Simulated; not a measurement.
With PBE (plane waves, PAW), SiCO₄ in the tetragonal phase (I-4; Si on 2a, C on 2c, O on 8g) relaxes to a = 4.429 Å, c = 6.599 Å. Si has 4 nearest neighbours from 1.64 Å (tetrahedral); C has 4 nearest neighbours from 1.39 Å (tetrahedral). Against the elements it lies at -1.78 eV/atom, with no fitted shifts.

It is gapped at this level: 6.89 eV (indirect). The valence maximum lies at M and the conduction minimum at Γ. The electron mass is 0.56 mₑ (isotropic).

The bulk modulus is 652 kbar.

The start of the workflow was typed in or built on a structure type; neither database checked (COD, Materials Project) lists it. Whether it is the stable phase at ambient conditions was not checked. The PBE relaxation kept the symmetry of its start; its stability against distortions is not shown here. The volume moved by 18 % from the start of the relaxation. The references are the lowest solids computed at this level, not always the standard phases (solids in place of the gases).

Potentials: the later of the program's two PAW sets.
